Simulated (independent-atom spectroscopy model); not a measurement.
# MgHOF: microprobe k-ratios

Material: MgHOF, density 2.754 g/cm³ (from a cell in the Crystallography Open Database). k-ratios are calculated against notional pure-element standards by Monte Carlo with 8000 tracks; absorption is included, secondary fluorescence is not, and H to Be give no line. Absorption of lines under 1 keV comes from tables that are poor there, so their k-ratios are uncertain by tens of per cent; lines near an edge of the matrix are ill-defined too.

Input settings:

```yaml
task: "epma"
elements: ["Mg", "H", "O", "F"]
counts: [1, 1, 1, 1]
density: 2.754   # g/cm^3
beam_energy: 20.0   # keV
take_off_angle: 40   # deg
```

Beam 20 keV at normal incidence, take-off angle 40°.

| line | mass share (%) | k-ratio | k / mass fraction | escaping fraction | mean depth (nm) |
| --- | --- | --- | --- | --- | --- |
| Mg Kα | 40.3 | 0.215 | 0.53 | 0.44 | 1200 |
| O Kα | 26.5 | 0.163 | 0.61 | 0.31 | 1300 |
| F Kα | 31.5 | 0.0961 | 0.31 | 0.19 | 1300 |

Run: 0.69 s of CPU time on 1 thread of Intel(R) Xeon(R) Processor @ 2.60GHz (shared host), peak memory 0.87 GiB. The time includes the standards where they had not yet been cached.
